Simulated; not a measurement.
A run. Input:

Input:
```yaml
crystal:
  lattice:
    - [4.0540382487, 0.0, 0.0]
    - [0.0, 4.0540382487, 0.0]
    - [0.0, 0.0, 4.0540382487]
  atoms:
    - { symbol: K, position: [0.5, 0.5, 0.5] }
    - { symbol: Mg, position: [0.0, 0.0, 0.0] }
    - { symbol: F, position: [0.0, 0.5, 0.0] }
    - { symbol: F, position: [0.5, 0.0, 0.0] }
    - { symbol: F, position: [0.0, 0.0, 0.5] }
kpoints:
  mp_grid: { grid: [7, 7, 7] }
  band_path:
    path:
      - [[0.0, 0.0, 0.0], [0.0, 0.5, 0.0], [0.5, 0.5, 0.0], [0.0, 0.0, 0.0], [0.5, 0.5, 0.5], [0.0, 0.5, 0.0]]  # Γ-X-M-Γ-R-X
      - [[0.5, 0.5, 0.5], [0.5, 0.5, 0.0]]  # R-M
      - [VBM, CBM]
    npoints: 18
basis: { xc_grid: 2 }
hamiltonian:
  xc: pbe
  pseudopotentials: { kind: paw }
scf:
  n_extra_bands: 10
  convergence: { dr2_threshold: 0.0000000001 }
  occupations: { method: fixed }
checkpoint: { write: static.run }
output:
  forces: true
  stress: true
  eigenvalues: true
  cutoff_correction: 700 eV
  dos:
    e_range: [-15.0, 12.0]
    de: 0.05
    nscf_kmesh: { grid: [10, 10, 10] }
    projected: { site_lists: { cell: [F, K, Mg] } }
```

Output (shortened):

```
Pseudopotential: K, paw, valence charge 9
Pseudopotential: Mg, paw, valence charge 10
Pseudopotential: F, paw, valence charge 7
Functional definition: PBE
Crystal: 5 atoms, lattice volume = 66.629 Å³
Basis set: ecut = 420 eV, 1309 PW (Γ), exchange–correlation on 60×60×60 points (8 copies of the dense FFT grid, shifted against one another)
Bands: 30, of which v1, the nominal top of the filled ones, is band 20 counted from 1 (19 counted from 0)
Symmetry: 48 space group operations
Space group: Pm-3m (ITA 221), of the structure as read, at distance tolerance 4.1e-5 Å
k-points: 20 of 343
SCF iter   1: F=—  HF=-5894.736328 eV  |F-HF|=—  |Δ(HF+E_count)|=         —  Δρ=4.85e-4  dr2=4.15e-5  ethr=1.77e-3  ⟨swp⟩=4.8  Hψ=2456  notcnv=0  defer=106
preconditioner: auto → Resta (q_TF=auto, 2.506 Å⁻¹)
SCF iter   2: F=—  HF=-5894.736757 eV  |F-HF|=—  |Δ(HF+E_count)|=   4.28e-4  Δρ=2.99e-4  dr2=3.25e-5  ethr=1.04e-7  ⟨swp⟩=3.1  Hψ=1406  notcnv=0  defer=156
SCF iter   3: F=—  HF=-5894.736875 eV  |F-HF|=—  |Δ(HF+E_count)|=   1.19e-4  Δρ=1.50e-4  dr2=9.33e-6  ethr=8.13e-8  ⟨swp⟩=2.0  Hψ=860  notcnv=0  defer=129
SCF iter   4: F=—  HF=-5894.736883 eV  |F-HF|=—  |Δ(HF+E_count)|=   7.13e-6  Δρ=3.82e-5  dr2=8.84e-7  ethr=2.33e-8  ⟨swp⟩=2.0  Hψ=829  notcnv=0  defer=73
SCF iter   5: F=—  HF=-5894.736886 eV  |F-HF|=—  |Δ(HF+E_count)|=   3.76e-6  Δρ=3.53e-5  dr2=4.86e-7  ethr=2.21e-9  ⟨swp⟩=2.0  Hψ=842  notcnv=0  defer=60
SCF iter   6: F=—  HF=-5894.736886 eV  |F-HF|=—  |Δ(HF+E_count)|=   1.09e-7  Δρ=5.22e-6  dr2=1.30e-8  ethr=1.21e-9  ⟨swp⟩=2.0  Hψ=731  notcnv=0  defer=60
SCF iter   7: F=—  HF=-5894.736886 eV  |F-HF|=—  |Δ(HF+E_count)|=   2.45e-9  Δρ=2.12e-6  dr2=2.27e-9  ethr=3.25e-11  ⟨swp⟩=2.8  Hψ=984  notcnv=0  defer=60
SCF iter   8: F=—  HF=-5894.736886 eV  |F-HF|=—  |Δ(HF+E_count)|=  7.95e-10  Δρ=5.39e-7  dr2=1.38e-10  ethr=5.67e-12  ⟨swp⟩=2.1  Hψ=735  notcnv=0  defer=60
SCF iter   9: F=-5894.736886 eV  HF=-5894.736886 eV  |F-HF|=1.36e-11  |Δ(HF+E_count)|=  4.91e-11  Δρ=1.77e-7  dr2=1.54e-11  ethr=1.00e-12  ⟨swp⟩=10.2  Hψ=3205  notcnv=0
SCF 1 converged in 9 iterations: F = -5894.736886 eV  dr2 = 1.54e-11
NSCF: frozen V_eff on 20 k-points
NSCF: frozen V_eff on 20 k-points
NSCF: frozen V_eff on 20 k-points
NSCF: frozen V_eff on 17 k-points
NSCF: frozen V_eff on 6 k-points
NSCF: frozen V_eff on 6 k-points
NSCF: frozen V_eff on 6 k-points
NSCF: frozen V_eff on 3 k-points
NSCF: frozen V_eff on 3 k-points
NSCF: frozen V_eff on 129 k-points
NSCF: frozen V_eff on 56 k-points
SCF converged after 9 iterations
Free energy (F): -5894.736886 eV
Harris-Foulkes:  -5894.736886 eV  (|F-HF|=1.36e-11)
Internal energy: -5894.736886 eV  (E = F + TS)
E sigma→0 (E₀):  -5894.736886 eV
Estimated correction to a cutoff of 700 eV: -0.015645 eV
Fermi energy:    2.351289 eV
--- Per-component energies (eV) ---
  E_band       = -519.822489
  E_kinetic    = 954.715047
  E_local      = -3803.106628  (includes V_loc(G=0)·N_el)
  E_nonlocal   = 327.665190
  E_hartree    = 1384.644657
  E_xc         = -406.641801
  E_vxc        = -513.099537  (∫ρ·V_xc dr)
  E_paw        = -1676.126044  (= ΣΔE_a)
  E_vpaw       = -255.291996  (= ΣTr[D̂ρ^β])
  E_aug_tail   = 0.006324  (compensation charges beyond the density's cutoff)
  E_ewald      = -2675.893631
  E_smearing   =  0.000000  (= −TS)
  E_closure    = 0.000000  (closes the sum)
  Σ components = -5894.736886   (vs F -5894.736886, Δ=0.00e0)
  [band-id]    e_kinetic+e_local+e_nonlocal+2·e_hartree+e_vxc+e_vpaw+e_augmentation_tail = -519.822286   (vs E_band -519.822489, Δ=2.03e-4)
--- Forces (eV/Å), atoms counted from 1 ---
  atom   1  K      0.00000000     0.00000000     0.00000000
  atom   2  Mg     0.00000000     0.00000000     0.00000000
  atom   3  F      0.00000000     0.00000000     0.00000000
  atom   4  F      0.00000000     0.00000000     0.00000000
  atom   5  F      0.00000000     0.00000000     0.00000000
  max |Σ_I F_I| component: 0.0 eV/Å
--- Stress (GPa, compression-positive) ---
        0.009499       0.000000       0.000000
        0.000000       0.009499       0.000000
        0.000000       0.000000       0.009499
  P = ⅓ Tr σ = 0.0095 GPa (0.095 kbar)
--- Band table (eV; the first three rows and the last of 20) ---
  k-point 0: bands = ["-68.6385", "-35.3988", "-35.3988", "-35.3988", "-23.3658", "-17.5994", "-17.0131", "-17.0131", "-6.8509", "-6.8509", "-6.8509", "0.0875", "0.0875", "0.0875", "1.8052", "1.8052", "1.8052", "2.0626", "2.0626", "2.0626", "9.3423", …
  k-point 1: bands = ["-68.6384", "-35.3998", "-35.3988", "-35.3988", "-23.3618", "-17.5772", "-17.0351", "-17.0118", "-6.8507", "-6.8428", "-6.8428", "0.1015", "0.1116", "0.1116", "1.7629", "1.7667", "1.7667", "1.8819", "2.0266", "2.0266", "9.6887", …
  k-point 2: bands = ["-68.6384", "-35.4021", "-35.3987", "-35.3987", "-23.3530", "-17.5203", "-17.0917", "-17.0088", "-6.8501", "-6.8243", "-6.8243", "0.1633", "0.1703", "0.1703", "1.4708", "1.6695", "1.6735", "1.6735", "1.9500", "1.9500", "10.5850", …
  k-point 19: bands = ["-68.6383", "-35.4036", "-35.4036", "-35.4036", "-23.3204", "-17.1855", "-17.1521", "-17.1521", "-6.9914", "-6.9914", "-6.9754", "-1.2442", "0.7733", "0.8285", "0.8285", "1.2741", "1.2741", "2.3220", "2.3220", "2.3513", "12.6640", …
```

Cost: roughly 17 core-seconds on shared cores.

The cell was relaxed with PBE under the symmetry of its start.

Potentials: the later of the program's two PAW sets.

The program is a plane-wave DFT code.
